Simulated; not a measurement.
# Data sheet: ScPd3N (DFT)

ScPd₃N:
```cif
data_NPd3Sc
_chemical_formula_sum 'Sc1 Pd3 N1'
_space_group_name_H-M_alt 'Pm-3m'
_space_group_IT_number 221
_space_group_name_Hall '-P 4 2 3'
_cell_length_a 4.14384
_cell_length_b 4.14384
_cell_length_c 4.14384
_cell_angle_alpha 90.000
_cell_angle_beta 90.000
_cell_angle_gamma 90.000
loop_
_atom_site_label
_atom_site_type_symbol
_atom_site_symmetry_multiplicity
_atom_site_Wyckoff_symbol
_atom_site_fract_x
_atom_site_fract_y
_atom_site_fract_z
_atom_site_occupancy
Sc1 Sc 1 a 0.00000 0.00000 0.00000 1
Pd1 Pd 3 c 0.00000 0.50000 0.50000 1
N1 N 1 b 0.50000 0.50000 0.50000 1
```

Space group Pm-3m (No. 221), anti-perovskite; conventional cell a = b = c = 4.1438 Å, α = β = γ = 90.00°.

Method: PBEsol in a plane-wave PAW code. Geometry: relaxed at this level of theory. Other levels are named where they apply.

**Cell and energy**

- Volume per atom: 14.23 Å³
- Density: 8.83 g/cm³
- Formation energy from the elements (no fitted shifts): -0.28 eV/atom

**Electronic structure**

- Electronic character: metallic (no gap)
- Density of states at the Fermi level: 0.33 states/eV per atom (mean over ±0.08 eV)
- Gap with spin–orbit coupling: none (metallic)

**Mechanics**

- Bulk modulus (Birch–Murnaghan fit): 182 GPa
- Pressure derivative B′: 4.8
- Elastic constants (relaxed ions, GPa): C11 = 298, C12 = 124, C44 = 14.2
- Mechanical stability: stable (all eigenvalues of C positive)
- Hill bulk and shear moduli: 182 and 32.3 GPa
- Young's modulus: 91.4 GPa
- Poisson's ratio: 0.42
- Debye temperature from the elastic constants: 266 K

**Phonons**

- Highest zone-centre frequency = 402 cm⁻¹
- Zone-centre stability = unstable, softest mode 48i cm⁻¹

The start of the workflow was typed in or built on a structure type; neither database checked (COD, Materials Project) lists it. Its standing as an ambient phase is unchecked. The cell was relaxed with PBEsol under the symmetry of its start; phonons show weakly imaginary modes. The run is not spin-polarised. As this level gives no gap, shear constants depend on the k-mesh and smearing (Fermi–Dirac, 0.1 eV here). As this level gives no gap, phonon frequencies hold no LO–TO term and depend on the k-mesh and smearing (Fermi–Dirac, 0.1 eV here). The references are the lowest solids computed at this level, not always the standard phases (solids in place of the gases). Scalar-relativistic: spin–orbit coupling is off unless named, which matters more the heavier the elements.

Potentials: the later of the program's two PAW sets.
